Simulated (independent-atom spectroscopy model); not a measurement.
**TaFe₂: photoelectron survey**

Material: TaFe₂, density 11.997 g/cm³ (from a DFT-relaxed cell). Simulated survey. Each area is atoms × Dirac-Hartree-Slater cross section × dipole angular factor (unpolarised light) × TPP-2M mean free path, with flat transmission and tabulated elemental binding energies, so there are no chemical shifts. The TPP-2M gap parameter is set to 0, which shortens the paths if the solid is an insulator. At this photon energy non-dipole terms are ignored and TPP-2M is extrapolated. Listed are full shells bound by more than 14 eV, with kinetic energy above 150 eV and area above 1 % of the strongest (a doublet is listed only if both partners pass the cuts on binding and kinetic energy, and then whole if its stronger partner passes 1 %); Auger lines and the 2s levels of N, O and F are left out, and shallow levels are bands in real solids.

Conditions: photon energy 5414.7 eV, 54.7° between source and analyser.

```
binding energy (eV)  assignment  relative intensity
               21.6    Ta 4f7/2                 2.6
               23.5    Ta 4f5/2                 2.1
               32.7    Ta 5p3/2                 4.1
               42.2    Ta 5p1/2                 2.4
               52.7       Fe 3p                 5.1
               69.7       Ta 5s                 2.4
               91.3       Fe 3s                 5.9
              226.4    Ta 4d5/2                23.2
              237.9    Ta 4d3/2                17.2
              400.9    Ta 4p3/2                27.6
              463.4    Ta 4p1/2                15.0
              563.4       Ta 4s                12.5
              706.8    Fe 2p3/2                24.1
              719.9    Fe 2p1/2                12.8
              844.6       Fe 2s                36.5
             1735.0    Ta 3d5/2               100.0
             1793.0    Ta 3d3/2                72.6
             2194.0    Ta 3p3/2                86.1
             2469.0    Ta 3p1/2                41.9
             2708.0       Ta 3s                28.4
```

Question: How do the shares of the listed intensity compare with the atomic fractions?

Answer: Ta: 83.8 % of the intensity, 33.3 % of the atoms; Fe: 16.2 % of the intensity, 66.7 % of the atoms. Subshell cross sections and mean free paths differ from peak to peak.
